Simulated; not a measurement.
A relaxed database cell of Ta2N: P-31m (No. 162), hP9; a = 5.265 Å, b = 5.265 Å, c = 4.911 Å, α = 90.00°, β = 90.00°, γ = 120.00°; Ta 6k (0.333, 0.333, 0.247); N 2d (0.333, 0.667, 0.500); N 1a (0.000, 0.000, 0.000). Computed with PBEsol (plane waves to 420 eV, PAW, scalar-relativistic). Element references, the lowest calculated here: Ta (Im-3m), N (Pa-3); gases are represented by their molecular solids.

Problem. Give the formation energy of this P-31m form of Ta2N from the elements at the level PBEsol.

Solution. -1.05 eV/atom.

A lower structure of this composition may exist.

Static energies, no anion corrections, no zero-point energy. Values are rounded to 0.01 eV/atom. Not shown to be the ambient phase of their composition (a lower form may be missing, and a cell relaxed within its start's symmetry can be a saddle point): Ta2N (P-31m). Spin-orbit coupling is missing from these energies, which matters for elements this heavy. The compounds carry no spin polarisation. The relaxed primitive cell holds an odd number of electrons. A magnetic state may lie lower.
